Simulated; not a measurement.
The relaxed structure here is a generated cell of Ge: the first start was made by placing the elements on the sites of a structure type, and the end was not matched to a known phase here, so it may be hypothetical. Known forms of Ge include space group No. 227.

The end point of a relaxation of Ge. Method: PBEsol (plane waves to 420 eV, PAW, scalar-relativistic).

```cif
data_Ge
_chemical_formula_sum 'Ge1'
_space_group_name_H-M_alt 'P 1'
_space_group_IT_number 1
_cell_length_a 2.66812
_cell_length_b 2.66812
_cell_length_c 2.66812
_cell_angle_alpha 90.000
_cell_angle_beta 90.000
_cell_angle_gamma 90.000
loop_
_space_group_symop_operation_xyz
  'x, y, z'
loop_
_atom_site_label
_atom_site_type_symbol
_atom_site_fract_x
_atom_site_fract_y
_atom_site_fract_z
_atom_site_occupancy
Ge1 Ge 0.50000 0.50000 0.50000 1
```

**Question.** Find the space group and the Wyckoff positions (tolerance 0.01 Å).

**Answer.** Space group Pm-3m (No. 221); a = 2.668 Å, b = 2.668 Å, c = 2.668 Å, α = 90.00°, β = 90.00°, γ = 90.00°

```json
[
 {"atom": "Ge", "site": "1b", "symmetry": "m-3m", "x": "0.5000", "y": "0.5000", "z": "0.5000"}
]
```

This is the AFLOW prototype A_cP1_221_a (A_h).

**Question.** Give the shortest distances between elements (the closest pairs, up to four, under 3.6 Å).

**Answer.** Ge–Ge 2.67 Å.

The volume per atom comes out as 18.99 Å³ and the density is 6.35 g/cm³. The band gap is no gap (metallic) and the density of states at the Fermi level is about 0.52 states/eV/atom (0.05 eV Fermi–Dirac broadening, 17×17×17 k-mesh).

No spin polarisation in the result.

The run could not lose the symmetry of its start, so the end can be a saddle point.
